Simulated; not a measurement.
With PBEsol in a plane-wave PAW code, SiGeC2 in the tetragonal phase (P-4m2; Si on 1a, C on 2g, Ge on 1c) relaxes to a = 3.156 Å, c = 4.453 Å. Si has 4 nearest neighbours from 1.90 Å (tetrahedral); C has 4 nearest neighbours from 1.90 Å (tetrahedral); Ge has 4 nearest neighbours from 1.97 Å (tetrahedral). Against the elements it lies at 0.065 eV/atom, with no fitted shifts.

The Kohn–Sham gap is 1.38 eV (indirect). The valence maximum lies at Γ and the conduction minimum at M. The screened hybrid HSE06 puts the gap at 2.30 eV. Gap from PBEsol with spin–orbit coupling: 1.36 eV.

An equation-of-state fit gives a bulk modulus of 204 GPa. The relaxed-ion elastic constants in GPa are C11 = 460, C12 = 27.4, C13 = 127, C33 = 351, C44 = 213, C66 = 117. The elastic constants imply a Debye temperature near 879 K. Perturbation theory gives ε∞ = 7.58 (xx = yy), 7.63 (zz). Born charges are Si +2.75, C -2.65, Ge +2.54 e. Without the LO–TO term the highest mode at Γ lies at 779 cm⁻¹.

The start of the workflow was typed in or built on a structure type; neither database checked (COD, Materials Project) lists it. Its standing as an ambient phase is unchecked. The PBEsol relaxation kept the symmetry of its start; of distortions, only those at the zone centre were tested. The references are the lowest solids computed at this level, not always the standard phases. Spin–orbit coupling is left out wherever it is not named.

Potentials: the earlier of the program's two PAW sets. The files were generated under PBE; for other functionals the program regenerates the frozen cores, and for LDA and PBEsol the local potential too.
